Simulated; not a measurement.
With DFT-PBEsol with PAW potentials, BaSi in the orthorhombic phase (Cmcm; Ba on 4c, Si on 4c) relaxes to a = 4.939 Å, b = 11.940 Å, c = 4.075 Å. Its formation energy from the elements is -500 meV/atom, with no fitted shifts.

Electronic character: metallic (no gap). Gap from PBEsol with spin–orbit coupling: none (metallic).

An equation-of-state fit gives a bulk modulus of 34.4 GPa. Bader charges are Ba +0.98, Si -0.98 e.

The workflow started from an entry of the Crystallography Open Database (COD). Its standing as an ambient phase is unchecked. Symmetry was held in the PBEsol relaxation; whether a distortion lowers the energy is not shown. The references are the lowest solids computed at this level, not always the standard phases. Scalar-relativistic: spin–orbit coupling is off unless named, which matters more the heavier the elements.

Potentials: the later of the program's two PAW sets.
